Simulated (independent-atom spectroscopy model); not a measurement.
## Microprobe k-ratios of MgB₄

Material: MgB₄, density 2.528 g/cm³ (from a DFT-relaxed cell). k-ratios are calculated against notional pure-element standards by Monte Carlo with 8000 tracks; absorption is included, secondary fluorescence is not, and H to Be give no line. Absorption of lines under 1 keV comes from tables that are poor there, so their k-ratios are uncertain by tens of per cent; lines near an edge of the matrix are ill-defined too.

Input settings:

```yaml
task: "epma"
elements: ["Mg", "B"]
counts: [1, 4]
density: 2.528   # g/cm^3
beam_energy: 20.0   # keV
take_off_angle: 52.5   # deg
```

Beam 20 keV at normal incidence, take-off angle 52.5°.

```csv
line,mass share (%),k-ratio,k / mass fraction,escaping fraction,mean depth (nm)
Mg Kα,36.0,0.326,0.91,0.77,1400
B Kα,64.0,0.109,0.17,0.03,1600
```

Run: 0.52 s of CPU time on 1 thread of Intel(R) Xeon(R) Processor @ 2.60GHz (shared host), peak memory 0.87 GiB. The time includes the standards where they had not yet been cached.
